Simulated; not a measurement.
GeTe:
```xyz
2
Lattice="2.0938 1.2089 3.6917 -2.0938 1.2089 3.6917 0.0000 -2.4177 3.6917" Properties=species:S:1:pos:R:3 pbc="T T T"
Ge     0.0000     0.0000     0.0873
Te     0.0000     0.0000     5.2176
```

Relaxed with r²SCAN. Special points in fractions of this cell's reciprocal vectors: Γ (0.000, 0.000, 0.000); T (0.500, 0.500, 0.500); H2 (0.762, 0.238, 0.500); H0 (0.500, -0.238, 0.238); L (0.500, 0.000, 0.000); S0 (0.369, -0.369, 0.000); S2 (0.631, 0.000, 0.369); F (0.500, 0.000, 0.500).

Task: List the band energies nearest the valence-band maximum at these points for the unnamed program at the r²SCAN level (PAW).

Result: In eV from the valence-band maximum; about four levels below and three above (degenerate sets whole), none deeper than 8.9 eV; points with the same levels are listed once.

```tsv
k	below	above
Γ	-5.06 -2.06 -1.89 -1.89	2.55 3.27 3.27
T	-8.87 -1.63 -1.63 -0.27	0.96 0.96 1.65
H2	-8.59 -4.95 -4.75 -0.92	1.44 5.39 5.44
L	-2.21 -2.13 -0.28	0.59 0.88 1.31
S0	-8.67 -5.25 -3.27 -2.66	3.22 3.73 5.28
F	-7.94 -5.30 -3.65 -3.65	2.31 5.41 6.30
```

Space group R3m. The cell was relaxed with r²SCAN under the symmetry of its start. The structure is a distorted rock salt, with three shorter and three longer Ge–Te bonds per atom. Scalar-relativistic: spin–orbit coupling is off unless named, which matters more the heavier the elements.

Potentials: the earlier of the program's two PAW sets. The files were generated under PBE; for other functionals the program regenerates the frozen cores, and for LDA and PBEsol the local potential too.
